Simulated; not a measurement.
## NbRu: computed property card

NbRu:
Space group Fm-3m (No. 225); a = 5.164 Å, b = 5.164 Å, c = 5.164 Å, α = 90.00°, β = 90.00°, γ = 90.00°

```
atom  site  symmetry       x       y       z
----  ----  --------  ------  ------  ------
Ru      4a      m-3m  0.0000  0.0000  0.0000
Nb      4b      m-3m  0.5000  0.5000  0.5000
```
(The calculation used a cell of 2 atoms; values per cell refer to that cell.)

Space group Fm-3m (No. 225), rock salt; conventional cell a = b = c = 5.1643 Å, α = β = γ = 90.00°.

Method: the unnamed program at the r²SCAN level (PAW). The cell and atoms are relaxed at this level. Other levels are named where they apply.

### Cell and energy

| Property | Value |
|---|---|
| Volume per atom | 17.22 Å³ |
| Density | 9.35 g/cm³ |
| Formation energy from the elements (no fitted shifts) | 0.34 eV/atom |

### Electronic structure

| Property | Value |
|---|---|
| Electronic character | metallic (no gap) |
| Density of states at the Fermi level | 0.64 states/eV per atom (mean over ±0.08 eV) |
| Gap with spin–orbit coupling | none (metallic) |

### Mechanics

| Item | Value |
|---|---|
| Bulk modulus (Birch–Murnaghan fit) | 200 GPa |
| Pressure derivative B′ | 4.3 |
| Elastic constants (relaxed ions, GPa) | C11 = 342, C12 = 130, C44 = -15.8 |
| Mechanical stability | unstable (C has a negative eigenvalue) |

### Charges

| Item | Result |
|---|---|
| Bader charges | Ru -1.15, Nb +1.15 e |

The start of the workflow was typed in or built on a structure type; neither database checked (COD, Materials Project) lists it. COD files the formula under space group No. 123, 221, so this rock-salt cell is a hypothetical model. The cell was relaxed with r²SCAN under the symmetry of its start. The run is not spin-polarised. Its formation energy is positive at this level, so it is unstable against the elements, and with C44 negative it is not metastable either: a shear lowers its energy. As this level gives no gap, shear constants depend on the k-mesh and smearing (Fermi–Dirac, 0.1 eV here). The references are the lowest solids computed at this level, not always the standard phases. Scalar-relativistic: spin–orbit coupling is off unless named, which matters more the heavier the elements.

Potentials: the earlier of the program's two PAW sets. The files were generated under PBE; for other functionals the program regenerates the frozen cores, and for LDA and PBEsol the local potential too.
